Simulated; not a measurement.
input.yaml

```yaml
crystal:
  lattice:
    - [4.6952451296, 0.0, 0.0]
    - [-2.3476225648, 4.0662015592, 0.0]
    - [0.0, 0.0, 5.8249635711]
  atoms:
    - { symbol: Te, position: [0.3333333333, 0.6666666667, 0.25] }
    - { symbol: Te, position: [0.6666666667, 0.3333333333, 0.75] }
    - { symbol: Rh, position: [1.0, 1.0, 1.0] }
    - { symbol: Rh, position: [1.0, 0.0, 0.5] }
    - { symbol: Na, position: [0.3333333333, 0.6666666667, 0.75] }
    - { symbol: Na, position: [0.6666666667, 0.3333333333, 0.25] }
basis:
  ecutwfc: 420
kpoints:
  mp_grid: { grid: [6, 6, 6] }
hamiltonian:
  xc: pbe
  dispersion: d3bj
scf:
  occupations: { method: gaussian, width: 0.1 }
output:
  forces: true
  stress: true
  eigenvalues: true
  write_density: true
  write_potential: true
  elf: true
  volumetric_format: npy
relax:
  adjacent_minimum: "off"
  f_tol: 0.025
  max_steps: 70
  cell: { stress_tol: 0.12 }
```

Launched with
```bash
dft run input.yaml --threads 2 --pin off --max-ram 5120MiB --backend cpu --events-out ev --progress --plain --runs-dir out
```

These are results of an electronic-structure code, DFT PBE+D3(BJ), scalar-relativistic, plane waves, PAW, not measurements.

Part of what the program printed, abridged (iterations and final results):

```
SCF iter   1: F=—  HF=-29741.010247 eV  |F-HF|=—  |Δ(HF+E_count)|=         —  Δρ=6.17e-3  dr2=4.07e-2  ethr=1.77e-3  ⟨swp⟩=7.2  Hψ=5443  notcnv=0  defer=14
SCF iter   2: F=—  HF=-29741.006705 eV  |F-HF|=—  |Δ(HF+E_count)|=   3.54e-3  Δρ=3.07e-3  dr2=1.03e-2  ethr=4.85e-5  ⟨swp⟩=1.8  Hψ=1759  notcnv=0  defer=16
SCF iter   3: F=—  HF=-29741.005239 eV  |F-HF|=—  |Δ(HF+E_count)|=   1.47e-3  Δρ=5.61e-4  dr2=6.54e-4  ethr=1.22e-5  ⟨swp⟩=1.9  Hψ=1476  notcnv=0  defer=16
SCF iter   4: F=—  HF=-29741.005100 eV  |F-HF|=—  |Δ(HF+E_count)|=   1.39e-4  Δρ=1.76e-4  dr2=3.42e-5  ethr=7.79e-7  ⟨swp⟩=2.0  Hψ=1889  notcnv=0  defer=16
SCF iter   5: F=—  HF=-29741.005400 eV  |F-HF|=—  |Δ(HF+E_count)|=   3.00e-4  Δρ=5.23e-5  dr2=5.44e-6  ethr=4.07e-8  ⟨swp⟩=2.3  Hψ=2269  notcnv=0  defer=16
SCF iter   6: F=—  HF=-29741.005398 eV  |F-HF|=—  |Δ(HF+E_count)|=   1.97e-6  Δρ=1.99e-5  dr2=7.00e-7  ethr=6.48e-9  ⟨swp⟩=2.6  Hψ=2480  notcnv=0  defer=16
SCF iter   7: F=-29741.005398 eV  HF=-29741.005398 eV  |F-HF|=4.21e-8  |Δ(HF+E_count)|=   2.24e-7  Δρ=7.65e-6  dr2=6.32e-8  ethr=1.19e-10  ⟨swp⟩=14.2  Hψ=10030  notcnv=0
SCF 1 converged in 7 iterations: F = -29741.005398 eV  dr2 = 6.32e-8
relax step   1: F+E_penalty+E_count = -29741.00539799 eV  Δ(F+E_penalty+E_count) = +0.000e0 eV  max|allowed force component| = 1.715e-17 eV/Å  Δτ_max = 0.0000 Å  P = -0.098 GPa  Ω = 111.209 Å³  (7 SCF iters, dr2 threshold 1.00e-7 eV, accepted)
Crystal: 6 atoms, lattice volume = 110.898 Å³
Initial density: handed on by an earlier stage of this run
Initial wavefunctions: those handed on with the density
SCF iter   1: F=—  HF=-29741.005246 eV  |F-HF|=—  |Δ(HF+E_count)|=         —  Δρ=4.51e-4  dr2=2.08e-4  ethr=2.63e-7  ⟨swp⟩=3.0  Hψ=6484  notcnv=0
SCF iter   2: F=—  HF=-29741.005531 eV  |F-HF|=—  |Δ(HF+E_count)|=   2.86e-4  Δρ=2.27e-4  dr2=5.06e-5  ethr=2.47e-7  ⟨swp⟩=1.1  Hψ=1430  notcnv=0
SCF iter   3: F=—  HF=-29741.005521 eV  |F-HF|=—  |Δ(HF+E_count)|=   1.01e-5  Δρ=4.37e-5  dr2=2.47e-6  ethr=6.03e-8  ⟨swp⟩=1.9  Hψ=1534  notcnv=0
SCF iter   4: F=-29741.005521 eV  HF=-29741.005521 eV  |F-HF|=3.07e-8  |Δ(HF+E_count)|=   4.85e-7  Δρ=1.30e-5  dr2=1.62e-7  ethr=2.94e-9  ⟨swp⟩=2.0  Hψ=1993  notcnv=0
SCF iter   5: F=-29741.005521 eV  HF=-29741.005521 eV  |F-HF|=1.41e-8  |Δ(HF+E_count)|=   3.70e-9  Δρ=4.43e-6  dr2=2.57e-8  ethr=1.93e-10  ⟨swp⟩=2.0  Hψ=2339  notcnv=0
SCF iter   6: F=-29741.005521 eV  HF=-29741.005521 eV  |F-HF|=1.78e-9  |Δ(HF+E_count)|=   4.61e-9  Δρ=1.44e-6  dr2=3.47e-9  ethr=3.06e-11  ⟨swp⟩=7.0  Hψ=9013  notcnv=0
SCF 2 converged in 6 iterations: F = -29741.005521 eV  dr2 = 3.47e-9
relax step   2: F+E_penalty+E_count = -29741.00552063 eV  Δ(F+E_penalty+E_count) = -1.226e-4 eV  max|allowed force component| = 1.349e-17 eV/Å  Δτ_max = 0.0000 Å  P = +0.126 GPa  Ω = 110.898 Å³  energy of the carried Pulay correction = +7.685e-5 eV  (6 SCF iters, dr2 threshold 3.85e-7 eV, accepted)
Crystal: 6 atoms, lattice volume = 111.070 Å³
SCF iter   1: F=—  HF=-29741.005438 eV  |F-HF|=—  |Δ(HF+E_count)|=         —  Δρ=2.21e-4  dr2=5.05e-5  ethr=5.33e-8  ⟨swp⟩=3.0  Hψ=6352  notcnv=0
SCF iter   2: F=—  HF=-29741.005743 eV  |F-HF|=—  |Δ(HF+E_count)|=   3.05e-4  Δρ=1.12e-4  dr2=1.31e-5  ethr=5.33e-8  ⟨swp⟩=2.1  Hψ=1782  notcnv=0
SCF iter   3: F=—  HF=-29741.005740 eV  |F-HF|=—  |Δ(HF+E_count)|=   2.53e-6  Δρ=1.95e-5  dr2=4.62e-7  ethr=1.56e-8  ⟨swp⟩=2.0  Hψ=1575  notcnv=0
SCF iter   4: F=-29741.005740 eV  HF=-29741.005740 eV  |F-HF|=3.44e-9  |Δ(HF+E_count)|=   8.01e-8  Δρ=4.80e-6  dr2=2.91e-8  ethr=5.50e-10  ⟨swp⟩=2.0  Hψ=1884  notcnv=0
SCF iter   5: F=-29741.005740 eV  HF=-29741.005740 eV  |F-HF|=1.34e-9  |Δ(HF+E_count)|=  6.08e-10  Δρ=1.36e-6  dr2=2.94e-9  ethr=3.46e-11  ⟨swp⟩=2.0  Hψ=1898  notcnv=0
SCF iter   6: F=-29741.005740 eV  HF=-29741.005740 eV  |F-HF|=2.22e-10  |Δ(HF+E_count)|=  3.27e-10  Δρ=6.05e-7  dr2=3.68e-10  ethr=3.50e-12  ⟨swp⟩=6.4  Hψ=8663  notcnv=0
SCF 3 converged in 6 iterations: F = -29741.005740 eV  dr2 = 3.68e-10
relax step   3: F+E_penalty+E_count = -29741.00574030 eV  Δ(F+E_penalty+E_count) = -2.197e-4 eV  max|allowed force component| = 1.812e-17 eV/Å  Δτ_max = 0.0000 Å  P = +0.002 GPa  Ω = 111.070 Å³  energy of the carried Pulay correction = +3.439e-5 eV  (6 SCF iters, dr2 threshold 3.62e-7 eV, accepted)
Initial wavefunctions: pseudopotential atomic-orbital guess (no wavefunctions were taken with the density)
SCF iter   1: F=—  HF=-29741.005407 eV  |F-HF|=—  |Δ(HF+E_count)|=         —  Δρ=6.11e-6  dr2=2.24e-8  ethr=1.24e-7  ⟨swp⟩=4.0  Hψ=9167  notcnv=0
SCF iter   2: F=—  HF=-29741.005715 eV  |F-HF|=—  |Δ(HF+E_count)|=   3.08e-4  Δρ=2.73e-6  dr2=3.95e-9  ethr=2.66e-11  ⟨swp⟩=3.2  Hψ=3710  notcnv=0
SCF iter   3: F=—  HF=-29741.005715 eV  |F-HF|=—  |Δ(HF+E_count)|=   3.98e-9  Δρ=1.86e-6  dr2=2.02e-9  ethr=4.71e-12  ⟨swp⟩=1.1  Hψ=1430  notcnv=0
SCF iter   4: F=—  HF=-29741.005715 eV  |F-HF|=—  |Δ(HF+E_count)|=   3.57e-9  Δρ=6.35e-7  dr2=4.44e-10  ethr=2.40e-12  ⟨swp⟩=2.0  Hψ=2004  notcnv=0
SCF iter   5: F=-29741.005715 eV  HF=-29741.005715 eV  |F-HF|=4.73e-11  |Δ(HF+E_count)|=  2.51e-10  Δρ=4.02e-7  dr2=2.21e-10  ethr=1.00e-12  ⟨swp⟩=1.0  Hψ=1428  notcnv=0
SCF iter   6: F=-29741.005715 eV  HF=-29741.005715 eV  |F-HF|=2.18e-11  |Δ(HF+E_count)|=  7.28e-11  Δρ=2.73e-7  dr2=8.80e-11  ethr=1.00e-12  ⟨swp⟩=1.0  Hψ=1428  notcnv=0
SCF iter   7: F=-29741.005715 eV  HF=-29741.005715 eV  |F-HF|=1.46e-11  |Δ(HF+E_count)|=  5.09e-11  Δρ=1.05e-7  dr2=9.65e-12  ethr=1.00e-12  ⟨swp⟩=1.0  Hψ=1428  notcnv=0
SCF iter   8: F=-29741.005715 eV  HF=-29741.005715 eV  |F-HF|=3.64e-12  |Δ(HF+E_count)|=  1.46e-11  Δρ=5.39e-8  dr2=2.38e-12  ethr=1.00e-12  ⟨swp⟩=1.0  Hψ=1428  notcnv=0
SCF iter   9: F=-29741.005715 eV  HF=-29741.005715 eV  |F-HF|=0.00e0  |Δ(HF+E_count)|=    0.00e0  Δρ=1.66e-8  dr2=2.25e-13  ethr=1.00e-12  ⟨swp⟩=4.0  Hψ=5416  notcnv=0
SCF 4 converged in 9 iterations: F = -29741.005715 eV  dr2 = 2.25e-13
SCF converged after 9 iterations
Free energy (F): -29741.005715 eV
Harris-Foulkes:  -29741.005715 eV  (|F-HF|=0.00e0)
Internal energy: -29740.989156 eV  (E = F + TS)
E sigma→0 (E₀):  -29740.997435 eV
Entropy (-TS):   -0.016559 eV (-2.760 meV/atom)
Fermi energy:    13.161459 eV
--- Per-component energies (eV) ---
  E_band       = -1101.562395
  E_kinetic    = 1759.363059
  E_local      = -8003.445494  (includes V_loc(G=0)·N_el)
  E_nonlocal   = 330.175352
  E_hartree    = 3534.122639
  E_xc         = -771.741077
  E_vxc        = -867.391318  (∫ρ·V_xc dr)
  E_paw        = -17029.548241  (= ΣΔE_a)
  E_vpaw       = -1388.510577  (= ΣTr[D̂ρ^β])
  E_aug_tail   = 0.001330  (compensation charges beyond the density's cutoff)
  E_ewald      = -9556.965445
  E_disp       = -2.951279  (pairwise vdW)
  E_smearing   = -0.016559  (= −TS)
--- Forces (eV/Å), atoms counted from 1 ---
  atom   1  Te     0.00000000     0.00000000     0.00000000
  atom   2  Te     0.00000000     0.00000000     0.00000000
  atom   3  Rh     0.00000000     0.00000000     0.00000000
  atom   4  Rh     0.00000000     0.00000000     0.00000000
  atom   5  Na     0.00000000     0.00000000     0.00000000
  atom   6  Na     0.00000000     0.00000000     0.00000000
--- Stress (GPa, compression-positive) ---
        0.003909       0.000000       0.000000
        0.000000       0.003909       0.000000
        0.000000       0.000000      -0.002451
  P = ⅓ Tr σ = 0.0018 GPa (0.018 kbar)
--- Band table (eV; the first three rows and the last of 28) ---
  k-point 0: bands = ["-64.3303", "-64.3166", "-38.7364", "-38.7354", "-32.3521", "-32.2664", "-32.2664", "-32.2492", "-32.2492", "-32.1762", "-24.1758", "-24.1758", "-24.1752", "-24.1752", "-24.1334", "-24.1332", "-24.1287", "-24.1287", "-24.1239", "-24.1239", "-10.7097", "-10.7097", "-10.6994", "-10.6994", "-10.6894", "-10.6626", "0.5343", "2.1116", "7.8157", "8.7823", "8.7823", "10.2066", "10.8789", "10.8789", "11.1789", "11.1789", "11.5506", "11.5506", "12.6215", "12.7365", "12.7365", "14.1256", "14.2622", "14.2622", "14.2863", "15.0101", "17.0085", "17.0085", "19.5964", "19.5964", "20.3268"]
  k-point 1: bands = ["-64.3294", "-64.3175", "-38.7363", "-38.7355", "-32.3405", "-32.2652", "-32.2652", "-32.2503", "-32.2503", "-32.1881", "-24.1758", "-24.1758", "-24.1752", "-24.1752", "-24.1335", "-24.1333", "-24.1284", "-24.1284", "-24.1243", "-24.1243", "-10.7089", "-10.7089", "-10.7001", "-10.7001", "-10.6877", "-10.6645", "0.6208", "1.9764", "8.0437", "8.8660", "8.8660", "10.3544", "10.6696", "10.6696", "10.9581", "10.9581", "11.8963", "11.8963", "11.9634", "12.7822", "12.7822", "13.5826", "14.2004", "14.2004", "14.8552", "15.4683", "17.0747", "17.0747", "19.1005", "19.1005", "19.9398"]
  k-point 2: bands = ["-64.3269", "-64.3200", "-38.7361", "-38.7357", "-32.3085", "-32.2621", "-32.2621", "-32.2535", "-32.2535", "-32.2205", "-24.1757", "-24.1757", "-24.1754", "-24.1754", "-24.1336", "-24.1335", "-24.1275", "-24.1275", "-24.1251", "-24.1251", "-10.7070", "-10.7070", "-10.7019", "-10.7019", "-10.6830", "-10.6696", "0.8668", "1.6384", "8.6682", "9.1136", "9.1136", "10.0466", "10.0466", "10.4580", "11.1835", "11.1835", "11.2260", "11.8446", "11.8446", "12.6854", "13.1577", "13.1577", "14.0012", "14.0012", "15.6533", "16.0560", "17.2890", "17.2890", "18.3211", "18.3211", "19.1286"]
  k-point 27: bands = ["-64.3235", "-64.3235", "-38.7358", "-38.7358", "-32.2647", "-32.2647", "-32.2582", "-32.2582", "-32.2579", "-32.2579", "-24.1750", "-24.1750", "-24.1744", "-24.1744", "-24.1342", "-24.1342", "-24.1265", "-24.1265", "-24.1261", "-24.1261", "-10.7215", "-10.7215", "-10.7104", "-10.7104", "-10.6697", "-10.6697", "1.6620", "1.6620", "8.1337", "8.1337", "8.7190", "8.7190", "10.1732", "10.1732", "11.6029", "11.6029", "11.6828", "11.6828", "12.1757", "12.1757", "12.2289", "12.2289", "14.3900", "14.3900", "16.5756", "16.5756", "17.2428", "17.2428", "20.0295", "20.0295", "21.1137"]
--- Relaxed structure (3 steps of the walk, 3 accepted, 1 SCFs on fresh bases) ---
  F+E_penalty+E_count = -29741.00571487 eV   max|allowed force component| = 1.850e-17 eV/Å   (the final SCF, on the basis selected at the relaxed cell)
  cell:  # Å, volume = 111.0703 Å³
    - [4.69730114, 0.0, 0.0]
    - [-2.34865057, 4.06798211, 0.0]
    - [0.0, 0.0, 5.81259849]
  atoms:
    - { symbol: Te, position: [0.33333333, 0.66666666, 0.25] }
    - { symbol: Te, position: [0.66666666, 0.33333333, 0.75] }
    - { symbol: Rh, position: [1.0, 1.0, 1.0] }
    - { symbol: Rh, position: [1.0, 0.0, 0.5] }
    - { symbol: Na, position: [0.33333333, 0.66666666, 0.75] }
    - { symbol: Na, position: [0.66666666, 0.33333333, 0.25] }
```

The relaxation met its thresholds.

It took 21 s on 2 threads of Arm Neoverse V1, with other jobs on the host, peak memory 0.48 GiB.